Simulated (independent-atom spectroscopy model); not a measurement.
X-ray reflectivity of IrO₂ / Ru / LiF / Si

Model calculation of the specular X-ray reflectivity by Parratt recursion with Névot-Croce roughness and Henke factors; no beam divergence or background; θ is the grazing angle of incidence, not 2θ. Photon energy 10000 eV; layers from the top.

```csv
layer,density (g/cm³),thickness (nm),roughness of its top (nm)
IrO₂,10.92,39.4,0.49
Ru,12.09,38.1,0.14
LiF,2.64,3.78,0.31
Si,2.33,substrate,0.58
```

```
θ (°)  log₁₀ R
 0.06    -0.01
 0.07    -0.01
 0.08    -0.01
 0.09    -0.01
  0.1    -0.02
 0.11    -0.02
 0.12    -0.02
 0.13    -0.02
 0.14    -0.02
 0.15    -0.02
 0.16    -0.03
 0.17    -0.03
 0.18    -0.03
 0.19    -0.03
  0.2    -0.04
 0.21    -0.04
 0.22    -0.04
 0.23    -0.05
 0.24    -0.05
 0.25    -0.05
 0.26    -0.06
 0.27    -0.07
 0.28    -0.07
 0.29    -0.08
  0.3    -0.09
 0.31    -0.11
 0.32    -0.14
 0.33    -0.19
 0.34    -0.31
 0.35    -0.47
 0.36    -0.56
 0.37    -1.03
 0.38    -0.72
 0.39    -0.80
  0.4    -1.14
 0.41    -1.32
 0.42    -1.20
 0.43    -1.18
 0.44    -1.08
 0.45    -1.54
 0.46    -1.64
 0.47    -1.51
 0.48    -1.80
 0.49    -1.42
  0.5    -1.36
 0.51    -1.85
 0.52    -2.02
 0.53    -1.73
 0.54    -2.08
 0.55    -2.06
```

The reflectivity stays below one half from 0.34° on. Away from its ends the grid shows 6 minima deeper than 0.02 in log₁₀ R, and log₁₀ R is -2.1 at 0.55°.
